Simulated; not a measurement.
A short materials screen. An acoustic mirror alternates quarter-wave layers of high and low impedance; the larger the ratio, the fewer layers.

α-quartz SiO2 serves as the reference. Each row is paired with the reference. Frequency 3.5 GHz, 2 pairs, polycrystalline averages.

Computed with a plane-wave PAW program. density: r²SCAN, relaxed cell; longitudinal speed: r²SCAN, elastic tensor, Hill average.

Runs started from generated or typed cells of the structure named: Mg3Sb2; Mg2Si. No claim is made that these are known or stable phases: Cd2TeS (P3m1, hP4); PbSnSe2 (R-3m, hR4). Magnetic at some levels of our runs and not at others: VSi2. Run without spin polarisation: VSi2. Spin–orbit coupling is left out unless named.

| crystal | density (g/cm³) | v_l (km/s) |
|---|---|---|
| Mg3Sb2 (P-3m1) | 4.01 | 4.22 |
| α-quartz SiO2, reference | 2.64 | 6.07 |
| Cd2TeS (P3m1, hP4) | 5.30 | 3.56 |
| VSi2 (P6₂22) | 4.75 | 9.25 |
| PbSnSe2 (R-3m, hR4) | 7.07 | 3.63 |
| CuInS2 (chalcopyrite) | 4.75 | 4.81 |
| Cs2AgBiBr6 (Fm-3m) | 4.83 | 2.78 |
| Mg2Si (Fm-3m) | 2.00 | 7.95 |

Model: Z = ρ v_l; layer = v_l/4f; ratio = larger Z over smaller Z; isolation ≈ 20 × 2 × log₁₀(ratio), up to a constant set by the substrate.

Question: Work out impedance, quarter wave, impedance ratio and isolation for CuInS2.

Answer: 
- Z = 4.75 × 4.81 = 22.85 MRayl
- quarter wave: 4.81 km/s/(4 × 3.5 GHz) = 344 nm
- impedance ratio: larger of 22.85/16.02 and its inverse = 1.426
- isolation: 20 × 2 × log₁₀(1.426) = 6 dB

Question: Rank all rows by impedance ratio, highest first.

Answer: The same steps for every row:

```
crystal                   impedance (MRayl)  quarter wave (nm)  impedance ratio  isolation (dB)
------------------------  -----------------  -----------------  ---------------  --------------
Mg3Sb2 (P-3m1)                        16.92                301            1.056               1
α-quartz SiO2, reference              16.02                434            1.000               0
Cd2TeS (P3m1, hP4)                    18.87                254            1.178               3
VSi2 (P6₂22)                          43.94                661            2.743              18
PbSnSe2 (R-3m, hR4)                   25.66                259            1.602               8
CuInS2 (chalcopyrite)                 22.85                344            1.426               6
Cs2AgBiBr6 (Fm-3m)                    13.43                199            1.193               3
Mg2Si (Fm-3m)                         15.90                568            1.008               0
```

In order of impedance ratio, highest first: VSi2 (2.743 ± 0.087), PbSnSe2 (R-3m, hR4) (1.602 ± 0.051), CuInS2 (1.426 ± 0.045), Cs2AgBiBr6 (1.193 ± 0.038) ≈ Cd2TeS (P3m1, hP4) (1.178 ± 0.037), Mg3Sb2 (1.056 ± 0.033), Mg2Si (1.008 ± 0.032). The ± follows from allowances picked for this note (density 1 %, longitudinal speed 3 %), carried to first order and added in quadrature, each row's own inputs moving alone; ≈ joins neighbours closer than their two ± added in quadrature. At the edge of that rule, so that a last digit could turn the call: Mg3Sb2 and Mg2Si.

Sputtered films are textured or amorphous and softer than these crystals; shear waves need a mirror of their own. Where several phases of a formula are at hand, those over 0.1 eV/atom above the lowest were not drawn (by r²SCAN where it compared them, else by the largest value; a layered or molecular lowest phase counts only with a dispersion term); other phases could lie lower still. Rows are a sample by related chemistry or structure, familiar materials first, kept where one row at least reaches a ratio of 2.5. Limits of the draw: impedance over 8 MRayl; for moduli and speeds, an anisotropy index under 2.5, no layered crystals; no unfamiliar magnets, and cubic perovskites only if shown or known to be stable. As a rule kept out of such tables: 4f compounds, open-shell compounds run without a Hubbard term, cells found unstable in the tests at hand, cells close to a higher symmetry, and runs set to a pressure or over 12 % in volume from the crystal's fullest run.
